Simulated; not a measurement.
**A decomposition energy, worked out: Al4NiPt3**

These are results of DFT PBE, scalar-relativistic, plane waves, PAW, not measurements. Settings: cutoff 420 eV, Γ-centred meshes spaced at most about 0.3 Å⁻¹, and about 0.25 Å⁻¹ or finer for metals (2π included), Gaussian smearing. No spin polarisation.

The zero of energy is the elements' standard structures at the same level; no fitted shifts are applied.

These are static total energies at zero pressure. These runs have no spin–orbit coupling, which can matter for Pt.

A trial structure of Al4NiPt3 (reached from: Ni/Pt ordered on a cell of AlNi; relaxed: space group Im-3m (No. 229), a = 6.101 Å) has a formation energy of -0.842 eV/atom. At its composition the lowest mixture among the elements and 21 reference phases computed alike (others may be missing) consists of these:

| phase | source | ΔE_f (eV/atom) |
| --- | --- | --- |
| AlNi (P4/mmm) | Materials Project | -0.653 |
| AlPt (P2_13) | Materials Project | -1.033 |

Problem. Write the balanced decomposition and find its energy per atom, per formula unit and per mole of formula units.

Solution. Balancing Al, Ni and Pt gives Al4NiPt3 → AlNi + 3 AlPt. The left side holds 8 atoms, and the products take 2/8 (AlNi) and 6/8 (AlPt) of them. The mixture therefore lies at 2/8 × (-0.653) + 6/8 × (-1.033) = -0.938 eV/atom. The reaction energy is -0.938 − (-0.842) = -0.096 eV/atom. Times 8 atoms that is -0.768 eV per Al4NiPt3, and times 96.485 it is -74 kJ per mole of Al4NiPt3. Decomposition is downhill, so the trial structure is unstable against this mixture.
